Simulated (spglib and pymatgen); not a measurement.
Space group Pm-3m (No. 221); a = 4.1283 Å, b = 4.1283 Å, c = 4.1283 Å, α = 90.00°, β = 90.00°, γ = 90.00°

```
atom  site  symmetry       x       y       z
----  ----  --------  ------  ------  ------
Ce      1b      m-3m  0.5000  0.5000  0.5000
B       6e      4m.m  0.0000  0.0000  0.3007
```

List all atoms of the conventional cell.

7 atoms, in fractional coordinates:

| atom | x | y | z |
|---|---|---|---|
| Ce | 0.5000 | 0.5000 | 0.5000 |
| B | 0.0000 | 0.0000 | 0.3007 |
| B | 0.0000 | 0.0000 | 0.6993 |
| B | 0.0000 | 0.3007 | 0.0000 |
| B | 0.0000 | 0.6993 | 0.0000 |
| B | 0.3007 | 0.0000 | 0.0000 |
| B | 0.6993 | 0.0000 | 0.0000 |

The structure is the DFT-relaxed one (GGA, GGA+U or r2SCAN) of Materials Project entry mp-21343. Worked out with spglib and pymatgen to 0.01 Å.
